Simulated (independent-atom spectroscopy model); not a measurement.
**X-ray reflectivity of MgF₂ / GaAs**

Model calculation of the specular X-ray reflectivity by Parratt recursion with Névot-Croce roughness and Henke factors; no beam divergence or background; θ is the grazing angle of incidence, not 2θ. Photon energy 8047.8 eV; layers from the top.

```
layer  density (g/cm³)  thickness (nm)  roughness of its top (nm)
 MgF₂             3.05            2.95                       0.21
 GaAs             5.32       substrate                       0.42
```

| θ (°) | log₁₀ R |
| --- | --- |
| 0.1 | -0.01 |
| 0.15 | -0.01 |
| 0.2 | -0.02 |
| 0.25 | -0.03 |
| 0.3 | -0.10 |
| 0.35 | -0.97 |
| 0.4 | -1.48 |
| 0.45 | -1.87 |
| 0.5 | -2.22 |
| 0.55 | -2.54 |
| 0.6 | -2.86 |
| 0.65 | -3.17 |
| 0.7 | -3.46 |
| 0.75 | -3.71 |
| 0.8 | -3.87 |
| 0.85 | -3.92 |
| 0.9 | -3.91 |
| 0.95 | -3.87 |
| 1 | -3.84 |
| 1.05 | -3.82 |
| 1.1 | -3.81 |
| 1.15 | -3.82 |
| 1.2 | -3.83 |
| 1.25 | -3.86 |
| 1.3 | -3.89 |
| 1.35 | -3.93 |
| 1.4 | -3.98 |
| 1.45 | -4.03 |
| 1.5 | -4.10 |
| 1.55 | -4.16 |
| 1.6 | -4.24 |
| 1.65 | -4.32 |
| 1.7 | -4.41 |
| 1.75 | -4.50 |
| 1.8 | -4.60 |
| 1.85 | -4.70 |
| 1.9 | -4.81 |
| 1.95 | -4.92 |
| 2 | -5.04 |
| 2.05 | -5.15 |
| 2.1 | -5.26 |
| 2.15 | -5.35 |
| 2.2 | -5.43 |
| 2.25 | -5.49 |
| 2.3 | -5.53 |
| 2.35 | -5.54 |
| 2.4 | -5.55 |
| 2.45 | -5.55 |
| 2.5 | -5.55 |
| 2.55 | -5.54 |

The reflectivity stays below one half from 0.35° on. Away from its ends the grid shows 1 minimum deeper than 0.02 in log₁₀ R, and log₁₀ R is -5.5 at 2.55°.
